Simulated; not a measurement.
A starting guess for NbCuN2:

```
CELL_PARAMETERS angstrom
      1.59819     0.92271     5.92780
     -1.59819     0.92271     5.92780
      0.00000    -1.84543     5.92780
ATOMIC_POSITIONS crystal
  Nb 0.50000 0.50000 0.50000
  Cu 0.00000 0.00000 0.00000
  N  0.10594 0.10594 0.10594
  N  0.89406 0.89406 0.89406
```

Spin-polarised; directions of the starting spins, atom by atom: ↑ ↑ 0 0.

Q: What pressure and largest force component does PBE (plane waves, PAW) find here?

A: -8.2 GPa and 0.11 eV/Å.

Q: Cell and atoms are relaxed under the start's symmetry. What changes?

A: The volume shrinks by 4.3 % and the energy changes by -15 meV/atom; space group R-3m. Structure at the end of this first relaxation, on a coarse k-mesh:
```
CELL_PARAMETERS angstrom
      1.57677     0.91035     5.82841
     -1.57677     0.91035     5.82841
      0.00000    -1.82070     5.82841
ATOMIC_POSITIONS crystal
  Nb 0.50000 0.50000 0.50000
  Cu 0.00000 0.00000 0.00000
  N  0.10572 0.10572 0.10572
  N  0.89428 0.89428 0.89428
```

The start of the workflow was typed in or built on a structure type; neither database checked (COD, Materials Project) lists it. Its standing as an ambient phase is unchecked. Symmetry was held in the PBE relaxation; whether a distortion lowers the energy is not shown. The workflow began spin-polarised and lost its moments.

Potentials: the later of the program's two PAW sets.
